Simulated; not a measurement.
Ca₂RuO₄:
```xyz
14
Lattice="6.2146 -2.6148 0.0000 6.2146 2.6148 0.0000 0.0000 0.0000 5.2312" Properties=species:S:1:pos:R:3 pbc="T T T"
Ca     8.1240     0.0000     0.0000
Ca     4.3051     0.0000     0.0000
Ca    10.5197     0.0000     2.6156
Ca     1.9095     0.0000     2.6156
Ru     0.0000     0.0000     0.0000
Ru     6.2146     0.0000     2.6156
O      4.1530     0.0000     2.6156
O      8.2761     0.0000     2.6156
O      2.0616     0.0000     0.0000
O     10.3676     0.0000     0.0000
O      6.2146     1.6513     3.5795
O      6.2146    -1.6513     1.6517
O      6.2146     0.9635     0.9639
O      6.2146    -0.9635     4.2673
```
The run started spin-polarised and ended ferromagnetic.

Relaxed with PBEsol.

Q: Which orbitals make up the states near the Fermi level in DFT-PBEsol with PAW potentials?

A: Within 0.5 eV of the Fermi level: Ru 4d 61 %, O 2p 33 %. Projections are on Löwdin-orthogonalised atomic valence shells; empty p or d shells of many metals are not among them.

Q: Tabulate the density of states.

A: States/eV per cell of 14 atoms, in 0.25 eV bins, energy from the Fermi level.

| E (eV) | total | O 2p | Ru 4d | Ca 4s |
|---|---|---|---|---|
| -7.85 | 2.84 | 1.78 | 0.88 | 0.01 |
| -7.60 | 3.53 | 2.27 | 1.04 | 0.02 |
| -7.35 | 2.82 | 1.86 | 0.78 | 0.02 |
| -7.10 | 2.57 | 1.72 | 0.68 | 0.02 |
| -6.85 | 3.44 | 2.19 | 1.03 | 0.07 |
| -6.60 | 8.14 | 5.06 | 2.62 | 0.19 |
| -6.35 | 8.62 | 5.44 | 2.73 | 0.16 |
| -6.10 | 7.00 | 4.58 | 2.04 | 0.12 |
| -5.85 | 6.49 | 4.39 | 1.75 | 0.09 |
| -5.60 | 7.83 | 5.46 | 1.88 | 0.11 |
| -5.35 | 11.35 | 7.92 | 2.51 | 0.14 |
| -5.10 | 11.80 | 8.58 | 2.08 | 0.11 |
| -4.85 | 5.57 | 4.59 | 0.60 | 0.04 |
| -4.60 | 4.19 | 3.51 | 0.43 | 0.03 |
| -4.35 | 3.49 | 2.68 | 0.61 | 0.05 |
| -4.10 | 7.26 | 5.18 | 1.65 | 0.12 |
| -3.85 | 10.61 | 8.48 | 1.30 | 0.28 |
| -3.60 | 11.09 | 9.61 | 0.58 | 0.31 |
| -3.35 | 11.54 | 10.23 | 0.44 | 0.25 |
| -3.10 | 13.80 | 12.53 | 0.38 | 0.22 |
| -2.85 | 17.22 | 16.00 | 0.28 | 0.19 |
| -2.60 | 16.79 | 15.75 | 0.26 | 0.17 |
| -2.35 | 6.13 | 5.79 | 0.14 | 0.03 |
| -2.10 | 0.53 | 0.43 | 0.09 | 0.00 |
| -1.85 | 0.30 | 0.10 | 0.19 | 0.00 |
| -1.60 | 0.42 | 0.15 | 0.27 | 0.00 |
| -1.35 | 0.74 | 0.28 | 0.43 | 0.00 |
| -1.10 | 3.98 | 1.68 | 2.13 | 0.02 |
| -0.85 | 7.42 | 2.91 | 4.18 | 0.08 |
| -0.60 | 6.93 | 2.48 | 4.11 | 0.09 |
| -0.35 | 8.12 | 2.79 | 4.89 | 0.11 |
| -0.10 | 4.22 | 1.42 | 2.57 | 0.08 |
| 0.15 | 7.11 | 2.37 | 4.34 | 0.12 |
| 0.40 | 5.80 | 1.86 | 3.61 | 0.08 |
| 0.65 | 2.65 | 0.90 | 1.61 | 0.05 |
| 0.90 | 0.00 | 0.00 | 0.00 | 0.00 |
| 1.15 | 0.00 | 0.00 | 0.00 | 0.00 |
| 1.40 | 0.00 | 0.00 | 0.00 | 0.00 |
| 1.65 | 0.01 | 0.00 | 0.00 | 0.00 |
| 1.90 | 1.95 | 0.48 | 1.11 | 0.04 |
| 2.15 | 3.56 | 0.95 | 1.96 | 0.08 |
| 2.40 | 4.66 | 1.30 | 2.56 | 0.08 |
| 2.65 | 3.71 | 1.05 | 1.82 | 0.07 |
| 2.90 | 3.95 | 1.03 | 1.62 | 0.07 |
| 3.15 | 3.68 | 0.90 | 1.31 | 0.21 |
| 3.40 | 3.57 | 0.74 | 1.02 | 0.36 |
| 3.65 | 3.06 | 0.49 | 0.60 | 0.41 |
| 3.90 | 4.83 | 0.70 | 0.78 | 0.51 |
| 4.15 | 6.63 | 0.88 | 0.89 | 0.64 |
| 4.40 | 8.71 | 0.92 | 0.72 | 0.98 |
| 4.65 | 10.99 | 1.09 | 0.58 | 1.61 |

Space group Cmce. The workflow started from a Materials Project entry (that database holds measured and hypothetical structures alike); the Crystallography Open Database copy checked does not list it. COD files the formula under space group No. 61, so this cell is another polymorph or a model. Its standing as an ambient phase is unchecked. The cell was relaxed with PBEsol under the symmetry of its start; its stability against distortions is not shown here. Magnetic state: ferromagnetic, chosen from 2 collinear starts compared on coarse meshes (ties went to the first, and starts can fall back to one state), not a proven ground state. No Hubbard U is applied. Scalar-relativistic: spin–orbit coupling is off unless named, which matters more the heavier the elements.

Potentials: the later of the program's two PAW sets.
